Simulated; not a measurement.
Hf₃N₄:
```
Hf3N4
1.0
   -3.32551     3.32551     3.32551
    3.32551    -3.32551     3.32551
    3.32551     3.32551    -3.32551
Hf N
6 8
Direct
  0.25000   0.62500   0.37500
  0.37500   0.25000   0.62500
  0.75000   0.87500   0.12500
  0.12500   0.75000   0.87500
  0.62500   0.37500   0.25000
  0.87500   0.12500   0.75000
  0.13946   0.13946   0.13946
  0.86054   0.50000   0.00000
  0.50000   0.00000   0.36054
  0.00000   0.86054   0.50000
  0.36054   0.50000   0.00000
  0.63946   0.63946   0.63946
  0.00000   0.36054   0.50000
  0.50000   0.00000   0.86054
```

Cartesian axes are those of the cell as given.

Problem. Give the proper piezoelectric stress tensor with relaxed ions from plane-wave PAW PBEsol.

Solution. In C/m², rows x, y, z, Voigt columns; mesh uncertainty up to 0.01.
```
 0.00   0.00   0.00  -1.17   0.00   0.00
 0.00   0.00   0.00   0.00  -1.17   0.00
 0.00   0.00   0.00   0.00   0.00  -1.17
```

The elastic tensor of the same run (GPa):

```
461  149  149  0.0  0.0  0.0
149  461  149  0.0  0.0  0.0
149  149  461  0.0  0.0  0.0
0.0  0.0  0.0  143  0.0  0.0
0.0  0.0  0.0  0.0  143  0.0
0.0  0.0  0.0  0.0  0.0  143
```

Problem. Convert to strain constants d = e·S.

Solution. In pC/N:
```
 0.0   0.0   0.0  -8.2   0.0   0.0
 0.0   0.0   0.0   0.0  -8.2   0.0
 0.0   0.0   0.0   0.0   0.0  -8.2
```

Space group I-43d. The PBEsol relaxation kept the symmetry of its start. The run is not spin-polarised. Signs of piezoelectric constants follow the polarity of the cell as given. Scalar-relativistic: spin–orbit coupling is off unless named, which matters more the heavier the elements.

Potentials: the later of the program's two PAW sets.
